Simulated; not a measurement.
Na$_{2}$CO$_{3}$:
```cif
data_C4Na8O12
_chemical_formula_sum 'Na8 C4 O12'
_space_group_name_H-M_alt 'C2/m'
_space_group_IT_number 12
_space_group_name_Hall '-C 2y'
_cell_length_a 8.81096
_cell_length_b 5.27567
_cell_length_c 5.95118
_cell_angle_alpha 90.000
_cell_angle_beta 103.075
_cell_angle_gamma 90.000
loop_
_space_group_symop_operation_xyz
  'x, y, z'
  '-x, -y, -z'
  '-x, y, -z'
  'x, -y, z'
  'x+1/2, y+1/2, z'
  '-x+1/2, -y+1/2, -z'
  '-x+1/2, y+1/2, -z'
  'x+1/2, -y+1/2, z'
loop_
_atom_site_label
_atom_site_type_symbol
_atom_site_symmetry_multiplicity
_atom_site_Wyckoff_symbol
_atom_site_fract_x
_atom_site_fract_y
_atom_site_fract_z
_atom_site_occupancy
Na1 Na 4 i 0.33111 0.00000 0.25984 1
Na2 Na 2 a 0.00000 0.00000 0.00000 1
Na3 Na 2 c 0.50000 0.50000 0.50000 1
C1 C 4 i 0.16380 0.50000 0.24939 1
O1 O 4 i 0.28737 0.50000 0.16853 1
O2 O 8 j 0.10163 0.28922 0.29125 1
```
(The calculation used a cell of 12 atoms; values per cell refer to that cell.)

This is the r²SCAN-relaxed structure.

All from r²SCAN (plane waves, PAW), unless another level is named. Estimate the Bader charges.

Na +0.89 to +0.90, C +2.33, O -1.37 e.

The first step of the workflow began from a Materials Project structure, measured or hypothetical; the Crystallography Open Database files this formula in space group No. 12, but the cells were not matched. Its standing as an ambient phase is unchecked. Symmetry was held in the r²SCAN relaxation; its stability against distortions is not shown here.

Potentials: the later of the program's two PAW sets.
